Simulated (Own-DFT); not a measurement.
# Response to strain: 4H SiC, 72 atoms (C36Si36)

These are calculations, not measurements. The program, named Own-DFT, is a retired in-house plane-wave density functional code that no person has reviewed. Each row is one single-point run on a periodic cell that was not relaxed, without spin or spin-orbit coupling.

Settings of every run: PBE; PseudoDojo norm-conserving scalar-relativistic files; cutoff 42 hartree; 4 x 4 x 3 k mesh centred on Gamma; Fermi-Dirac smearing of 0.1 eV.

Known limits: forces on such cells passed a denser k mesh, each cell not checked; stress not checked against mesh or cutoff.

Unstrained cell vectors in Å: (9.248, 0.000, 0.000); (-4.624, 8.009, 0.000); (0.000, 0.000, 10.068). The unstrained cell has measured lattice constants (interpolated for alloys), not those of this functional. That, the random moves and any unrelaxed bonds set the pressure at no strain. Each run strains this cell uniformly, with the atoms carried along. Every atom was also moved at random, by a Gaussian of width 0.05 Å on each axis. Strain is the symmetric tensor, in per cent. Stress is positive in tension, and the pressure is minus a third of its trace.

| run | e_xx (%) | e_yy (%) | e_zz (%) | e_yz (%) | e_xz (%) | e_xy (%) | s_xx (GPa) | s_yy (GPa) | s_zz (GPa) | s_yz (GPa) | s_xz (GPa) | s_xy (GPa) | P (GPa) | E (meV/atom) |
|---|---|---|---|---|---|---|---|---|---|---|---|---|---|---|
| 1 | 0.98 | 0.91 | 1.73 | -1.18 | -1.24 | -0.81 | 1.54 | 1.99 | 3.31 | -3.26 | -4.41 | -3.53 | -2.28 | 15.2 |
| 2 | -0.08 | 0.86 | 0.78 | -0.59 | 0.41 | 0.21 | -5.13 | 1.45 | -0.57 | -2.21 | 1.43 | 0.03 | 1.42 | 0.0 |
| 3 | -0.13 | -0.16 | 0.89 | -0.93 | -0.01 | -1.39 | -6.93 | -6.21 | 0.73 | -3.72 | 0.92 | -6.11 | 4.14 | 22.1 |
| 4 | 1.92 | -1.91 | 0.49 | -0.33 | 1.20 | 0.88 | 3.95 | -13.57 | -2.83 | -0.74 | 3.59 | 4.80 | 4.15 | 7.1 |
| 5 | 1.10 | -1.87 | -1.16 | 0.81 | 0.34 | 1.05 | -0.01 | -15.88 | -13.43 | 2.01 | 0.80 | 5.44 | 9.77 | 28.0 |
| 6 | -1.01 | 0.69 | 0.04 | -0.39 | 1.09 | 0.33 | -8.16 | -0.35 | -8.44 | -1.67 | 3.43 | 1.85 | 5.65 | 7.9 |
| 7 | -0.01 | -0.45 | -1.08 | 0.10 | -1.71 | 1.32 | -6.76 | -7.31 | -13.04 | 0.28 | -6.28 | 5.91 | 9.04 | 32.8 |
| 8 | 0.39 | -0.67 | 0.78 | 1.67 | 1.83 | -1.81 | -3.79 | -7.26 | -1.30 | 5.36 | 6.74 | -8.58 | 4.11 | 23.6 |
| 9 | -0.26 | -1.76 | -0.52 | -1.92 | 1.72 | -0.29 | -8.04 | -14.01 | -11.67 | -5.84 | 5.77 | -1.29 | 11.24 | 33.0 |
| 10 | 1.52 | 1.56 | 1.99 | 0.38 | -1.76 | 0.43 | 6.07 | 4.20 | 5.78 | 1.29 | -5.10 | 2.09 | -5.35 | 9.5 |
| 11 | -1.10 | 0.08 | 1.66 | -0.17 | 1.50 | -1.32 | -9.84 | -5.69 | 3.58 | -0.43 | 4.48 | -6.89 | 3.98 | 18.9 |
| 12 | 1.62 | -0.82 | 0.20 | -1.63 | 1.96 | -0.14 | 1.30 | -7.19 | -4.55 | -5.43 | 6.31 | -1.54 | 3.48 | 43.3 |
| 13 | 1.75 | -1.68 | 0.34 | 0.08 | 1.20 | 0.07 | 2.62 | -10.18 | -4.81 | 0.69 | 4.31 | -0.21 | 4.12 | 14.3 |
| 14 | -0.15 | 1.06 | -0.52 | -0.52 | 0.46 | 0.83 | -5.42 | 0.75 | -7.84 | -1.88 | 1.18 | 4.18 | 4.17 | 4.6 |
| 15 | -1.72 | -1.55 | 1.87 | -1.77 | -1.18 | 1.25 | -15.41 | -12.60 | 1.86 | -5.08 | -5.13 | 5.01 | 8.72 | 44.0 |
| 16 | 0.50 | -0.16 | 0.40 | 0.02 | 0.74 | 0.86 | -1.18 | -5.83 | -3.52 | -0.59 | 3.16 | 3.36 | 3.51 | 14.4 |
| 17 | 0.62 | 1.86 | -0.82 | -1.86 | -1.23 | -0.38 | ? | ? | ? | ? | ? | ? | ? | ? |

E is the free energy for each atom above the lowest run shown.

## Worked fit

Each stress component was fitted by least squares to a constant and the strains of the runs shown, as fractions, with shears doubled. Shear strains stay in the fit of a normal stress only where such slopes are resolved. The slopes, in GPa:

```
stress,at no strain,per e_xx,per e_yy,per e_zz,scatter
s_xx,-5.0,531 ± 25,99 ± 25,26 ± 29,1.04
s_yy,-4.6,62 ± 28,525 ± 28,34 ± 33,1.17
s_zz,-6.4,59 ± 29,52 ± 29,575 ± 34,1.22
```

Each shear stress against twice its own strain: yz 156 ± 6, xz 167 ± 8, xy 225 ± 11 GPa. These are stiffnesses along x, y and z of the frame in which the cell vectors are given, which need not be the crystal's axes. The atoms are held to the strained lattice; where symmetry lets them move under strain, relaxing them would lower some slopes. The table should be nearly symmetric about its diagonal, and what it lacks of that shows the noise. A ninth of its sum, 218 ± 4 GPa, estimates the bulk modulus near the mean pressure of these runs, 4.4 GPa, so it lies above the value at zero pressure.

## Withheld run

Question: what normal stresses and pressure should run 17 give?

The fit gives s_xx = 0.0, s_yy = 5.3, s_zz = -9.8 and P = 1.5 GPa. The calculation gave -0.91, 5.20, -9.97 and P = 1.90 GPa.
